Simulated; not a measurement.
Values for one crystal, relaxed and computed with DFT-PBEsol with PAW potentials; other levels are named.

| Quantity | Value |
|---|---|
| Volume per atom | 22.49 Å³ |
| Electronic character | metallic (no gap) |
| Mechanical stability | stable (all eigenvalues of C positive) |
| Young's modulus | 48.2 GPa |
| Bulk modulus (Birch–Murnaghan fit) | 37.2 GPa |
| Hill bulk and shear moduli | 37.5 and 18.7 GPa |
| Density of states at the Fermi level | 0.40 states/eV per atom (mean over ±0.08 eV) |

Task: Pick the material that matches.
A. Mo, hcp (Mg type)
B. Co, hcp (Mg type)
C. Zn, hcp (Mg type)
D. Mg, hcp (Mg type)

Result: D, Mg, hcp (Mg type)

Space group P6_3/mmc (hcp (Mg type)). Symmetry was held in the PBEsol relaxation; of distortions, only those at the zone centre were tested. As this level gives no gap, shear constants depend on the k-mesh and smearing (Fermi–Dirac, 0.1 eV here). On the denser mesh and wider smearing of the elastic run this cell carries a stress of 0.5 GPa.

Potentials: the earlier of the program's two PAW sets. The files were generated under PBE; for other functionals the program regenerates the frozen cores, and for LDA and PBEsol the local potential too.
